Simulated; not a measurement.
An unnamed-code run. Input:

Unnamed-code input:
```yaml
crystal:
  lattice:
    - [0.0, 2.9150669314, 2.9150669314]
    - [2.9150669314, 0.0, 2.9150669314]
    - [2.9150669314, 2.9150669314, 0.0]
  atoms:
    - { symbol: Ag, position: [0.5, 0.5, 0.5] }
    - { symbol: Br, position: [0.0, 0.0, 0.0] }
kpoints:
  mp_grid: { grid: [6, 6, 6] }
hamiltonian:
  xc: hse06
  pseudopotentials: { kind: paw }
scf:
  occupations: { method: fixed }
checkpoint: { read: static.run }
output: { bader: true, populations: true }
```

Output (shortened):

```
WARN checkpoint.read: basis.xc_grid differs: saved 2, current 1 (points along each axis for each point of the dense box …
WARN checkpoint.read: where the exact-exchange loop starts from the saved orbitals it accepts no state on its first cycle, because this run solves another …
Pseudopotentials: kind: paw
Pseudopotential: Ag, paw, valence charge 19
Pseudopotential: Br, paw, valence charge 7
Functional definition: HSE06
davidson cushion auto → on  (no smearing: the cushion is to keep the highest requested band from converging to the state above it …
Crystal: 2 atoms, lattice volume = 49.542 Å³
Basis set: ecut = 420 eV, 941 PW (Γ)
Bands: 17, of which v1, the nominal top of the filled ones, is band 13 counted from 1 (12 counted from 0)
Symmetry: 48 space group operations
Space group: Fm-3m (ITA 225), of the structure as read, at distance tolerance 3.7e-5 Å
k-points: 16 of 216
PAW frozen core: Ag, regenerated for the run's functional, and the local potential with it
PAW frozen core: Br, regenerated for the run's functional, and the local potential with it
Initial density: read from a saved state, or passed on in memory by an earlier SCF of this step, an earlier step, the calling program or the single point that …
Initial wavefunctions: those read from a saved state, or passed on in memory by an earlier step or the calling program
Eigensolver: davidson
Functional: x = pbe(κ = 0.804, μ = 0.2195149727645171) + 0.25 (exact − pbe) at short range (hse, ω = 0.20786987370883472 Å⁻¹), c = pbe(β = 0.06672455060314922); HSE06 as pw.x's `hse` composes it (authors' and Libxc's form: `xc: wpbeh`)
Exchange kernel: α = 0.2500, screened, ω = 0.2079 Å⁻¹, Wigner–Seitz truncation, v(0) = 1046.7426 eV·Å³, q-mesh 6×6×6, nearest image of the exchange supercell L …
Frozen-core exchange: fock
iter 1 solved again at ethr=1.87e-10 eV; its pass at ethr=1.00e-1 eV (dr2=4.87e-8 eV) is discarded
SCF iter   1: F=—  HF=-10379.743218 eV  |F-HF|=—  |Δ(HF+E_count)|=         —  Δρ=2.40e-5  dr2=1.97e-7  ethr=1.87e-10  ⟨swp⟩=4.0  Hψ=1324  notcnv=0
preconditioner: auto → none
SCF iter   2: F=-10379.743218 eV  HF=-10379.743218 eV  |F-HF|=1.19e-8  |Δ(HF+E_count)|=   7.29e-8  Δρ=4.28e-6  dr2=3.19e-8  ethr=1.87e-10  ⟨swp⟩=3.2  Hψ=872  notcnv=0
SCF 1 converged in 2 iterations: F = -10379.743218 eV  dr2 = 3.19e-8
hybrid outer 1: dexx = +3.424e-8 eV, tail = 1.45e-6 eV
Crystal: 2 atoms, lattice volume = 49.542 Å³
Initial density: handed on by an earlier stage of this run
Initial wavefunctions: those handed on with the density
Exchange kernel: α = 0.2500, screened, ω = 0.2079 Å⁻¹, Wigner–Seitz truncation, v(0) = 1046.7426 eV·Å³, q-mesh 6×6×6, nearest image of the exchange supercell L …
Frozen-core exchange: fock
SCF iter   1: F=—  HF=-10379.743229 eV  |F-HF|=—  |Δ(HF+E_count)|=         —  Δρ=2.51e-5  dr2=2.28e-7  ethr=2.78e-8  ⟨swp⟩=2.0  Hψ=608  notcnv=0
preconditioner: auto → none
iter 2 solved again at ethr=6.06e-11 eV; its pass at ethr=8.66e-10 eV (dr2=1.58e-8 eV) is discarded
SCF iter   2: F=-10379.743229 eV  HF=-10379.743229 eV  |F-HF|=1.56e-8  |Δ(HF+E_count)|=   8.03e-8  Δρ=5.27e-6  dr2=1.96e-8  ethr=6.06e-11  ⟨swp⟩=2.0  Hψ=1400  notcnv=0
SCF 2 converged in 2 iterations: F = -10379.743229 eV  dr2 = 1.96e-8
hybrid outer 2: dexx = +2.792e-8 eV, tail = 4.21e-8 eV, Δε = 1.03e-3 eV (about 4.49e-4 eV left of the loop's levels)
hybrid SCF converged: 2 outer / 4 inner (+0 warm-up), last move |dexx| = 2.79e-8 eV, tail = 4.21e-8 eV
Stability not checked (fock_operator)
Free energy (F): -10379.743229 eV
Frozen-core exchange: fock
Harris-Foulkes:  -10379.743229 eV  (|F-HF|=1.56e-8)
Internal energy: -10379.743229 eV  (E = F + TS)
E sigma→0 (E₀):  -10379.743229 eV
Fermi energy:    6.530022 eV
--- Per-component energies (eV) ---
  E_band       = -433.922490
  E_kinetic    = 662.095346
  E_local      = -3399.991201  (includes V_loc(G=0)·N_el)
  E_nonlocal   = 155.213140
  E_hartree    = 1488.943840
  E_xc         = -353.971662
  E_vxc        = -266.576565  (∫ρ·V_xc dr)
  E_exx        = -93.504680  (= α·E_x^exact, valence–valence)
  E_paw        = -6158.199297  (= ΣΔE_a)
  E_vpaw       = -375.551009  (= ΣTr[D̂ρ^β])
  E_aug_tail   = 0.000312  (compensation charges beyond the density's cutoff)
  E_ewald      = -2679.386964
  E_core_change = -0.942064  (= ΣΔE_core)
  E_smearing   =  0.000000  (= −TS)
  E_closure    = 0.000000  (closes the sum)
  Σ components = -10379.743229   (vs F -10379.743229, Δ=0.00e0)
  [band-id]    e_kinetic+e_local+e_nonlocal+2·e_hartree+e_vxc+2·e_exx+e_vpaw+e_augmentation_tail = -433.931657   (vs E_band -433.922490, Δ=-9.17e-3)
--- Band table (eV; the first three rows and the last of 16) ---
  k-point 0: bands = ["-87.6798", "-49.9167", "-49.9167", "-49.9167", "-9.2436", "3.3417", "3.3417", "3.3762", "3.3762", "3.3762", "4.8735", "4.8735", "4.8735", "8.5689", "17.8538"]
  k-point 1: bands = ["-87.6798", "-49.9170", "-49.9168", "-49.9168", "-9.1406", "2.9142", "2.9142", "3.0350", "3.4382", "3.4382", "4.2331", "5.4130", "5.4130", "9.8061", "16.0018"]
  k-point 2: bands = ["-87.6798", "-49.9177", "-49.9169", "-49.9169", "-8.9215", "1.9627", "2.3813", "2.3813", "3.5722", "3.5722", "4.0726", "6.1892", "6.1892", "11.3589", "14.6708"]
  k-point 15: bands = ["-87.6798", "-49.9175", "-49.9172", "-49.9171", "-8.7526", "2.4663", "2.5767", "2.8550", "3.7243", "3.7356", "3.9234", "4.0792", "4.9016", "10.9937", "15.1215"]
  band table: 15 of 15 bands, residual norms ≤ 1.0e-3 eV
  guard bands above this table: 2 of the run's 17 bands. The solve was not asked for them (output.publish_guard_bands: true or output.eigenvalues …
--- Löwdin populations: 2 sites ---
  site symbol       q [e]
     0     Ag     18.4417
     1     Br      7.4879
  spilling = 0.002707 (of n_electrons = 26.000000)
--- Bader charges: 2 sites ---
  site symbol  charge [e]  shift [e]
     0     Ag      0.5444     0.0000
     1     Br     -0.5444     0.0000
  shift: an alarm, by how much a part of what the PAW files miss would move the charge. Where it is large, compare
  with a run on PAW files of another source; a small one proves nothing
  estimated error of the sums over rays = 1.9e-4 e
```

Cost: about 40 core-seconds (a rough figure) on shared cores.

The HSE06 relaxation kept the symmetry of its start. No spin polarisation was allowed. Spin–orbit coupling is left out wherever it is not named.

Potentials: the later of the program's two PAW sets.

The unnamed code is a plane-wave DFT program.
